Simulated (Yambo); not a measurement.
```xyz
3
Lattice="3.2684 0.0000 0.0000 -1.6342 2.8305 0.0000 0.0000 0.0000 16.3000" Properties=species:S:1:pos:R:3 pbc="T T T"
Se     0.0000     0.0000    -1.6631
Se     0.0000     0.0000     1.6631
Mo     0.0000     1.8870     0.0000
```

Response from Yambo on PBEsol (pw.x of Quantum ESPRESSO, ONCV potentials, without SOC) bands: 24×24×1 mesh, 51 bands, 2 Ry local-field block, 0.2 eV broadening.

Problem. Give the static in-plane polarisability without and with local fields.

Solution. 
| field along | α(0), independent particles (Å) | α(0), RPA with local fields (Å) | screening length 2πα (Å) |
|---|---|---|---|
| x | 8.42 | 8.10 | 50.9 |
Electronic (clamped-ion) response only. PBEsol gaps are usually too small, which raises these values. Convergence of the RPA response with its 24×24×1 mesh was not tested.

Geometry relaxed with PBEsol.
